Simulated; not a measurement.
## Formation energy of Ra₃Cu (antiAuCu3 structure)

The computed numbers are results of PBEsol, scalar-relativistic (no spin polarisation) in a plane-wave PAW code at 600 eV, Γ-centred 6×6×6 mesh, 0.05 eV Gaussian smearing. The datasets are the program's generated set soft_2.

The start was a prototype's sites filled with these elements, not a measured cell.

It takes space group Pm-3m (No. 221, cubic). Conventional cell: a = 5.702 Å, b = 5.702 Å, c = 5.702 Å, α = 90.00°, β = 90.00°, γ = 90.00°. Around Ra (site symmetry 4/mmm) lie 8 Ra at 4.03 Å and 4 Cu at 4.03 Å. Around Cu (site symmetry m-3m) lie 12 Ra at 4.03 Å. (Neighbours are counted to 15 % beyond the shortest distance.)

The elements were computed in their standard states with the same datasets, cutoff and functional (metals past bismuth relaxed, though not below 94.5 % of their measured volumes, the rest of the way estimated from pressure and bulk modulus). Total energies depend on the potentials used, so only differences within one code and one set of settings carry meaning.

Energy of the relaxed cell (4 atoms, smearing extrapolated to zero): -52143.307 eV. Elements, in eV/atom: Ra -15185.392, Cu -6588.777.

**Question.** What is the formation energy?

**Answer.** [-52143.307 − (3 × -15185.392 + 1 × -6588.777)] / 4 = 0.41 eV/atom, or 40 kJ per mole of atoms.

The value is for 0 K, without zero-point energy. A positive value means that this structure is unstable even against the elements at this level.

With 79 valence electrons in the calculation's cell and no magnetic order, the bands, two electrons each, can't all be full or empty: band theory demands a metal. (Only strong correlation, outside this picture, could make a Mott insulator of it.)

No spin–orbit coupling, a notable omission for heavy elements.

Time and hardware: 5 of the runs behind this (PBEsol single point; inputs of 4 atoms) took 16 to 51 s of wall time each (median 18 s), on 4 threads (processor not recorded). The program was a development build.
